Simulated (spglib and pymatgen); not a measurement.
Ga₂S₃ structure problem

An unreduced description of a crystal follows.

```xyz
10
Lattice="8.8945 -3.2571 -2.1241 3.9996 1.0752 -4.9793 6.7708 1.6889 1.4779" Properties=species:S:1:pos:R:3 pbc="T T T"
Ga     9.5308     0.8163    -1.2548
Ga     4.5090     0.6009     0.2290
Ga    11.7034    -0.3147    -4.1640
Ga     6.5671    -0.8979    -2.5961
S     11.4784     1.2203    -2.4468
S     13.6060    -0.0764    -5.2489
S     11.5317    -2.4493    -3.2426
S      9.7604    -0.1531    -5.4314
S     14.6554    -0.8486    -1.7735
S      7.6959     1.1416    -2.6295
```

Question: What is the symmetry of this crystal? Give space group, standard cell and sites.

Answer: Monoclinic, point group m, Pearson symbol mS20; the primitive cell holds 10 atoms. Sites, in one of the equivalent choices of origin:

Space group Cc (No. 9); a = 11.230 Å, b = 6.455 Å, c = 7.053 Å, α = γ = 90.00°, β = 121.02°

```
atom  site  symmetry       x       y       z
----  ----  --------  ------  ------  ------
Ga      4a         1  0.2971  0.5663  0.3804
Ga      4a         1  0.4559  0.0969  0.3709
S       4a         1  0.1601  0.4114  0.4972
S       4a         1  0.3265  0.0870  0.9881
S       4a         1  0.4994  0.5896  0.0144
```

Structure: Materials Project mp-539, relaxed with DFT. By spglib and pymatgen, symprec 0.01 Å.
